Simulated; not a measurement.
Two inputs for La4MgMo2O12

Cell: a Materials Project structure (computed, not necessarily an observed phase), taken as it stands.

```
La Mg Mo O
1.0
     5.64826    0.00000    0.00000
    -0.08965    5.93145    0.00000
    -0.31278   -0.15991    8.01247
La Mg Mo O
4 1 2 12
Direct
  0.49125 0.07052 0.26509
  0.04002 0.56467 0.25778
  0.50875 0.92948 0.73491
  0.95998 0.43533 0.74222
  0.00000 0.00000 0.00000
  0.50000 0.50000 0.00000
  0.00000 0.00000 0.50000
  0.10013 0.03723 0.75019
  0.16114 0.27838 0.45133
  0.21515 0.29771 0.06181
  0.29695 0.83090 0.45119
  0.30511 0.78388 0.06702
  0.37681 0.53189 0.77716
  0.89987 0.96276 0.24981
  0.83886 0.72162 0.54866
  0.78485 0.70229 0.93819
  0.62319 0.46811 0.22284
  0.69489 0.21612 0.93298
  0.70305 0.16910 0.54881
```

Sites (sets of like atoms) are named by element and the number of their first atom in this list.

Reference run. Method: Kohn–Sham DFT, PBE, plane waves and PAW, scalar-relativistic, collinear spin, 420 eV cutoff, Γ-centred 4×4×3 k-points, Fermi–Dirac smearing 0.02 eV. Start moments as typed (μB): 1 on each Mo, none on the rest.

**Question.** The input is changed as follows: `hamiltonian.xc`: pbe → pbesol; `accuracy`: not typed → medium; `scf.mixing.algorithm`: not typed → msr1; `scf.mixing.beta`: not typed → 0.1; `scf.mixing.ndim`: not typed → 16. What happens to V_zz (10²¹ V/m²) and η?

**Answer.** 

| site | atom | V_zz reference | η reference | V_zz changed | η changed |
| --- | --- | --- | --- | --- | --- |
| La1 | 1 | -9.24 | 0.81 | -9.18 | 0.81 |
| La2 | 2 | -8.48 | 0.89 | -8.46 | 0.89 |
| Mg | 5 | -0.71 | 0.81 | -0.65 | 0.81 |
| Mo6 | 6 | -5.17 | 0.31 | -5.52 | 0.28 |
| Mo7 | 7 | -7.55 | 0.84 | -7.60 | 0.87 |
| O8 | 8 | 3.57 | 0.16 | 3.47 | 0.16 |
| O9 | 9 | 1.94 | 0.87 | 2.00 | 0.91 |
| O10 | 10 | -3.56 | 0.75 | -3.53 | 0.72 |
| O11 | 11 | 1.19 | 0.62 | 1.09 | 0.58 |
| O12 | 12 | 3.82 | 0.44 | 3.72 | 0.46 |
| O13 | 13 | -2.51 | 0.31 | -2.62 | 0.28 |

The largest change of V_zz is on Mo6, from -5.17 to -5.52. In per cent, |V_zz| changes by -1 to 0 on La, -8 on Mg, +1 to +7 on Mo, -9 to +4 on O (all sites that start above 0.5). Its pressure is -8 GPa, against -3 GPa in the reference run. SCF iterations: 24 and 25.

On the reference run: The largest force is 0.7 eV/Å, so the atoms aren't at the calculated equilibrium and relaxing them would move these values. The program didn't check the stability of this electronic state in full, so a lower one may lie near. Without spin–orbit coupling (the program notes it for La and Mo) the gradients can shift by some per cent, and by up to a factor of two, as the program warns. With a gap of 0.3 eV on this mesh, small gradients can still move by 0.1 × 10²¹ V/m² or more as the k-mesh gets denser. The magnetic order is the one that the run reached from its start moments, not necessarily the measured one.

Of two timed runs behind this (inputs of 19 atoms), the shorter took 3.7 min of wall time and the longer 4.3 min, on 2 threads of Arm Neoverse V1. Launch command: `dft run input.yaml --threads 2 --pin off --max-ram 5120MiB --backend cpu --events-out ev --progress --plain --runs-dir out`. The hosts were shared with other jobs. The program was a development build.
